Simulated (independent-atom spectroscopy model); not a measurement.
Simulated ion backscattering from a thin film (Rutherford cross sections with L'Ecuyer screening, mean atomic weights, no energy loss or resonances); ideal resolution, and atoms about as light as the ion give no peak. Conditions: 2.3 MeV ⁴He ions, scattering angle 150°.

Question: Which composition gives this spectrum?

```
energy (keV)  relative intensity
         885                 5.1
        1968                44.6
        2085               100.0
```

In this model the signal per atom, relative to the largest, is 0.0146 for the peak at 885, 0.446 for the peak at 1968, 1.00 for the peak at 2085.

A. Eu₂Mo₂O₇
B. Eu₂Mo₄O₉
C. Eu₂MoO₁₄
D. Eu₂Mo₄O₇

Answer: A. Assignments: 885 O, 1968 Mo, 2085 Eu. Intensity over signal per atom gives O 5.1/0.0146 ≈ 350, Mo 44.6/0.446 ≈ 100, Eu 100.0/1.00 ≈ 100, in the ratio 7 : 2 : 2.
